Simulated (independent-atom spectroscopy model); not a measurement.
Model calculation of the angle-resolved photoelectron peak ratio of a uniform film on a substrate, with effective attenuation lengths from TPP-2M inelastic mean free paths (nominal band gaps) corrected for elastic scattering by the single-scattering albedo, Dirac-Hartree-Slater cross sections, magic-angle geometry in the dipole approximation. Angles are from the surface normal. Film Cu (8.78 g/cm³) on SiO₂ (2.2 g/cm³), photon energy 5414.7 eV, peaks Cu 2s (film) and Si 1s (substrate).

Attenuation lengths: 4.43 nm for the film peak in the film, 3.74 nm for the substrate peak in the film and 8.08 nm in the substrate.

**Question.** The model is R = R∞·[1 − exp(−d/(L_f cos θ))]/exp(−d/(L_s cos θ)), with L_f and L_s the lengths of the film and substrate peaks in the film, and R∞ = 1.506 the ratio of the two bulk signals. How thick is the film?

| emission angle (°) | film/substrate ratio |
| --- | --- |
| 0 | 9.72 |
| 10 | 10.1 |
| 20 | 11.3 |
| 30 | 14.0 |
| 40 | 19.8 |
| 45 | 25.3 |
| 50 | 34.5 |
| 55 | 51.8 |

**Answer.** d = 7.7 nm. At normal emission 1 − exp(−d/L_f) = 0.824 and exp(−d/L_s) = 0.128, which gives R ≈ 9.72.
